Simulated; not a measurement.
A starting guess for ScRhN2:

```
CELL_PARAMETERS angstrom
      1.58741     0.91649     6.67590
     -1.58741     0.91649     6.67590
      0.00000    -1.83298     6.67590
ATOMIC_POSITIONS crystal
  Sc 0.50000 0.50000 0.50000
  Rh 0.00000 0.00000 0.00000
  N  0.88776 0.88776 0.88776
  N  0.11224 0.11224 0.11224
```

Spin-polarised; directions of the starting spins, atom by atom: 0 ↑ 0 0.

### Question
What pressure and largest force component does DFT-PBE with PAW potentials find here?

### Answer
-10.7 GPa and 3.44 eV/Å.

### Question
Cell and atoms are relaxed under the start's symmetry. What changes?

### Answer
The volume shrinks by 6.6 % and the energy changes by -531 meV/atom; space group R-3m. Structure at the end of this first relaxation, on a coarse k-mesh:
```
CELL_PARAMETERS angstrom
      1.63825     0.94584     5.85432
     -1.63825     0.94584     5.85432
      0.00000    -1.89168     5.85432
ATOMIC_POSITIONS crystal
  Sc 0.50000 0.50000 0.50000
  Rh 0.00000 0.00000 0.00000
  N  0.89548 0.89548 0.89548
  N  0.10452 0.10452 0.10452
```

The start of the workflow was typed in or built on a structure type; neither database checked (COD, Materials Project) lists it. Its standing as an ambient phase is unchecked. The cell was relaxed with PBE under the symmetry of its start; its stability against distortions is not shown here. The workflow began spin-polarised and lost its moments.

Potentials: the earlier of the program's two PAW sets.
